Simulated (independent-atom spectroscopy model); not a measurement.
## Neutron scattering length density of Rb₂SnTe₅

Material: Rb₂SnTe₅, density 4.922 g/cm³ (from a DFT-relaxed cell). Calculated from tabulated bound coherent scattering lengths (real part) and cross sections, with absorption scaled as 1/v; nuclear scattering only.

Wavelength 1 Å.

- Scattering length density: 1.56 × 10⁻⁶ Å⁻²
- Critical q: 0.00885 Å⁻¹
- Absorption coefficient: 0.0442 cm⁻¹
- Incoherent coefficient: 0.00470 cm⁻¹
- N × coherent cross section (no crystal structure): 0.124 cm⁻¹
- 1/e length, absorption and incoherent: 204 mm
- X-ray scattering length density at Cu Kα (rₑNΣf₁, Henke): 34.5 × 10⁻⁶ Å⁻²
